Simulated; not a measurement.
YPd3:
```cif
data_Pd3Y
_chemical_formula_sum 'Y1 Pd3'
_space_group_name_H-M_alt 'Pm-3m'
_space_group_IT_number 221
_space_group_name_Hall '-P 4 2 3'
_cell_length_a 4.12816
_cell_length_b 4.12816
_cell_length_c 4.12816
_cell_angle_alpha 90.000
_cell_angle_beta 90.000
_cell_angle_gamma 90.000
loop_
_atom_site_label
_atom_site_type_symbol
_atom_site_symmetry_multiplicity
_atom_site_Wyckoff_symbol
_atom_site_fract_x
_atom_site_fract_y
_atom_site_fract_z
_atom_site_occupancy
Y1 Y 1 a 0.00000 0.00000 0.00000 1
Pd1 Pd 3 c 0.00000 0.50000 0.50000 1
```

Relaxed with PBE.

### Question
Which orbitals make up the states near the Fermi level in DFT-PBE with PAW potentials?

### Answer
Within 0.5 eV of the Fermi level: Pd 4d 65 %, Y 4d 17 %, Y 5s 10 %, outside the projected shells 8 %. Projections are on Löwdin-orthogonalised atomic valence shells; empty p or d shells of many metals are not among them.

### Question
Tabulate the density of states.

### Answer
States/eV per cell of 4 atoms, in 0.25 eV bins, energy from the Fermi level.

| E (eV) | total | Pd 4d | Y 4d | Y 5s |
|---|---|---|---|---|
| -6.20 | 0.00 | 0.00 | 0.00 | 0.00 |
| -5.95 | 0.08 | 0.00 | 0.00 | 0.07 |
| -5.70 | 0.19 | 0.00 | 0.00 | 0.16 |
| -5.45 | 0.27 | 0.01 | 0.00 | 0.23 |
| -5.20 | 0.35 | 0.01 | 0.01 | 0.29 |
| -4.95 | 0.44 | 0.03 | 0.01 | 0.34 |
| -4.70 | 0.56 | 0.06 | 0.03 | 0.39 |
| -4.45 | 1.00 | 0.33 | 0.11 | 0.44 |
| -4.20 | 3.43 | 2.09 | 0.56 | 0.51 |
| -3.95 | 6.62 | 4.98 | 0.88 | 0.38 |
| -3.70 | 10.64 | 8.63 | 1.17 | 0.49 |
| -3.45 | 10.43 | 9.14 | 0.80 | 0.26 |
| -3.20 | 7.29 | 6.59 | 0.45 | 0.09 |
| -2.95 | 7.69 | 7.12 | 0.42 | 0.02 |
| -2.70 | 7.54 | 6.96 | 0.38 | 0.04 |
| -2.45 | 7.50 | 6.85 | 0.30 | 0.15 |
| -2.20 | 8.19 | 7.42 | 0.35 | 0.12 |
| -1.95 | 13.95 | 12.82 | 0.75 | 0.10 |
| -1.70 | 9.79 | 8.65 | 0.67 | 0.06 |
| -1.45 | 11.10 | 9.97 | 0.68 | 0.05 |
| -1.20 | 6.63 | 6.04 | 0.36 | 0.04 |
| -0.95 | 4.87 | 4.49 | 0.19 | 0.05 |
| -0.70 | 3.37 | 2.91 | 0.18 | 0.12 |
| -0.45 | 5.65 | 4.48 | 0.55 | 0.40 |
| -0.20 | 3.89 | 2.86 | 0.49 | 0.31 |
| 0.05 | 1.41 | 0.50 | 0.44 | 0.25 |
| 0.30 | 0.96 | 0.16 | 0.38 | 0.21 |
| 0.55 | 0.71 | 0.08 | 0.29 | 0.15 |
| 0.80 | 0.43 | 0.05 | 0.16 | 0.08 |
| 1.05 | 0.31 | 0.03 | 0.11 | 0.04 |
| 1.30 | 0.24 | 0.02 | 0.08 | 0.02 |
| 1.55 | 0.15 | 0.01 | 0.05 | 0.01 |
| 1.80 | 0.34 | 0.03 | 0.06 | 0.00 |
| 2.05 | 5.68 | 1.00 | 1.60 | 0.05 |
| 2.30 | 5.13 | 0.80 | 2.66 | 0.10 |
| 2.55 | 4.56 | 0.84 | 3.03 | 0.05 |
| 2.80 | 5.68 | 1.03 | 4.00 | 0.02 |
| 3.05 | 3.95 | 0.58 | 2.94 | 0.01 |
| 3.30 | 1.82 | 0.24 | 1.36 | 0.00 |
| 3.55 | 1.24 | 0.16 | 0.93 | 0.00 |
| 3.80 | 0.95 | 0.12 | 0.71 | 0.00 |
| 4.05 | 0.83 | 0.09 | 0.59 | 0.01 |
| 4.30 | 1.42 | 0.12 | 0.94 | 0.09 |
| 4.55 | 2.13 | 0.12 | 1.36 | 0.11 |
| 4.80 | 2.29 | 0.13 | 1.45 | 0.14 |

The first step of the workflow began from a Materials Project structure, measured or hypothetical; the Crystallography Open Database files this formula in space group No. 221, but the cells were not matched. Its standing as an ambient phase is unchecked. The cell was relaxed with PBE under the symmetry of its start; whether a distortion lowers the energy is not shown. No spin polarisation was allowed. Scalar-relativistic: spin–orbit coupling is off unless named, which matters more the heavier the elements.

Potentials: the later of the program's two PAW sets.
